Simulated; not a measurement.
ZrS (P4/nmm), relaxed with r²SCAN (plane waves, PAW): a = 3.601 Å, b = 3.601 Å, c = 5.555 Å, α = 90.00°, β = 90.00°, γ = 90.00°.

| Item | Result |
|---|---|
| ΔH_f (eV/atom) | -1.67 |

**Question.** The same phase is relaxed and computed with PBE in the same code. What are the cell and these values now?

**Answer.** a = 3.6048 Å, b = 3.6048 Å, c = 5.5408 Å, α = 90.00°, β = 90.00°, γ = 90.00°.

- ΔH_f (eV/atom) = -1.48

Standing as an ambient phase not checked: ZrS, P4/nmm (Zr on 2c, S on 2c). All cells were relaxed under the symmetry of their starts (and spin orders); stability against distortions was not tested throughout. Rows with no word on spin ran without spin polarisation. Spin–orbit coupling is left out wherever it is not named.

Potentials: the later of the program's two PAW sets.

The program is a plane-wave DFT code.

Formation energies count from the lowest solids of the elements computed at the same level, not from gases.
